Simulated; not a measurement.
CsCl (CsCl type, Pm-3m) under volume change, plane-wave PAW LDA, scaled uniformly.

```csv
V (Å³/atom),E − E(relaxed) (meV/atom),P (GPa),gap on the k-mesh (eV)
28.456,23.9,2.99,4.80
29.394,9.9,1.81,4.87
30.332,2.3,0.82,4.94
31.270,0.0,0.00,4.99
32.208,…,…,…
33.147,…,…,…
34.085,16.4,-1.71,4.98
```

Task: Fill in the missing entries.

Result: 
- 32.208, E − E(relaxed) (meV/atom): 2.0
- 32.208, P (GPa): -0.68
- 32.208, gap on the k-mesh (eV): 5.04
- 33.147, E − E(relaxed) (meV/atom): 7.7
- 33.147, P (GPa): -1.24
- 33.147, gap on the k-mesh (eV): 5.08

Task: What does a third-order Birch–Murnaghan fit give for V₀, B₀ and B′?

Result: V₀ = 31.27 Å³/atom, B₀ = 24.8 GPa, B′ = 5.2.

The LDA relaxation kept the symmetry of its start. Scalar-relativistic: spin–orbit coupling is off unless named, which matters more the heavier the elements.

Potentials: the earlier of the program's two PAW sets. The files were generated under PBE; for other functionals the program regenerates the frozen cores, and for LDA and PBEsol the local potential too.
